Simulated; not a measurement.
An input:

Input:
```yaml
crystal:
  lattice:
    - [2.1206081008, -5.5513850042, 0.0]
    - [2.1206081008, 5.5513850042, 0.0]
    - [0.0, 0.0, 4.4457858289]
  atoms:
    - { symbol: Ca, position: [0.1449852528, 0.8550147472, 0.75] }
    - { symbol: Ca, position: [0.8550147472, 0.1449852528, 0.25] }
    - { symbol: Zn, position: [0.4407131835, 0.5592868165, 0.75] }
    - { symbol: Zn, position: [0.5592868165, 0.4407131835, 0.25] }
kpoints:
  mp_grid: { grid: [10, 10, 9] }
  band_path:
    path:
      - [[0.0, 0.0, 0.0], [-0.5, 0.5, 0.0], [-0.2864802785, 0.7135197215, 0.0]]  # Γ-Y-C_0
      - [[0.2864802785, 0.2864802785, 0.0], [0.0, 0.0, 0.0], [0.0, 0.0, 0.5], [0.2864802785, 0.2864802785, 0.5]]  # Σ_0-Γ-Z-A_0
      - [[-0.2864802785, 0.7135197215, 0.5], [-0.5, 0.5, 0.5], [-0.5, 0.5, 0.0]]  # E_0-T-Y
      - [[0.0, 0.0, 0.0], [0.0, 0.5, 0.0], [0.0, 0.5, 0.5], [0.0, 0.0, 0.5], [-0.5, 0.5, 0.5]]  # Γ-S-R-Z-T
    npoints: 10
hamiltonian:
  xc: r2scan
  pseudopotentials: { kind: paw }
scf:
  n_extra_bands: 8
  convergence: { dr2_threshold: 0.0000000001 }
  occupations: { method: gaussian, width: 0.1 }
checkpoint: { write: metal.run }
output:
  forces: true
  stress: true
  eigenvalues: true
  cutoff_correction: 700 eV
  dos:
    e_range: [-15.0, 12.0]
    de: 0.05
    nscf_kmesh: { grid: [16, 16, 14] }
    projected: { site_lists: { cell: [Ca, Zn] } }
```

Q: How many symmetry operations and irreducible k-points will the run report?

A: 8 operations, 155 of 900 k-points.

Q: With a cutoff of 500 eV, how many plane waves at Γ?

A: 2687.

It took about 4 core-minutes (a rough figure) on shared server cores.

Space group Cmcm. The first step of the workflow began from a Materials Project structure, measured or hypothetical; the Crystallography Open Database copy checked does not list it. Whether it is the stable phase at ambient conditions was not checked. The cell was relaxed with r²SCAN under the symmetry of its start; whether a distortion lowers the energy is not shown.

Potentials: the later of the program's two PAW sets.

The program is a plane-wave DFT code.
